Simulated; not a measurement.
The relaxed structure here is a generated cell of Bi: the first start was made by placing the elements on the sites of a structure type, and the end was not matched to a known phase here, so it may be hypothetical. Known forms of Bi include space group No. 166.

A relaxed structure of Bi. Space group I-43d (No. 220), AFLOW prototype A_cI16_220_c (as in Li). These are r2SCAN (plane waves to 500 eV, PAW, scalar-relativistic) values and carry that method's errors.

```cif
data_Bi16
_chemical_formula_sum 'Bi16'
_space_group_name_H-M_alt 'I-43d'
_space_group_IT_number 220
_space_group_name_Hall 'I -4bd 2c 3'
_cell_length_a 8.22384
_cell_length_b 8.22384
_cell_length_c 8.22384
_cell_angle_alpha 90.000
_cell_angle_beta 90.000
_cell_angle_gamma 90.000
loop_
_atom_site_label
_atom_site_type_symbol
_atom_site_symmetry_multiplicity
_atom_site_Wyckoff_symbol
_atom_site_fract_x
_atom_site_fract_y
_atom_site_fract_z
_atom_site_occupancy
Bi1 Bi 16 c 0.17985 0.17985 0.17985 1
```
(The calculation used a cell of 8 atoms; values per cell refer to that cell.)

Volume per atom: 34.76 Å³
Band gap: zero (metallic)
Density of states at the Fermi level: about 0.83 states/eV/atom (0.05 eV Fermi–Dirac broadening, 8×8×8 k-mesh)
Shortest distances: Bi–Bi 3.18 Å
k-mesh: 8×8×8

Band energies at high-symmetry points (eV from the Fermi level; labels of this space group; no spin-orbit coupling), from −5 eV up to 2.0 eV:

| point | energies |
|---|---|
| Γ | -4.77 -4.77 -4.36 -4.36 -4.36 -2.80 -1.51 -1.51 -1.35 -1.35 -1.35 0.48 0.48 0.48 |
| H | -3.50 -3.50 -3.50 -3.50 -3.50 -3.50 -0.83 -0.83 -0.83 -0.83 -0.83 -0.83 -0.28 -0.28 1.25 1.25 1.25 1.25 1.25 1.25 |
| N | -4.38 -4.38 -3.44 -3.44 -2.72 -2.72 -2.58 -2.58 -1.69 -1.69 -0.98 -0.98 0.61 0.61 1.06 1.06 |
| P | -3.83 -3.83 -3.70 -3.70 -3.70 -3.70 -2.56 -2.56 -0.97 -0.97 -0.97 -0.97 1.02 1.02 1.02 1.02 1.73 1.73 2.01 2.01 |

No spin polarisation in the result.

The run could not lose the symmetry of its start: the end is stationary, and may be a saddle point rather than a minimum.
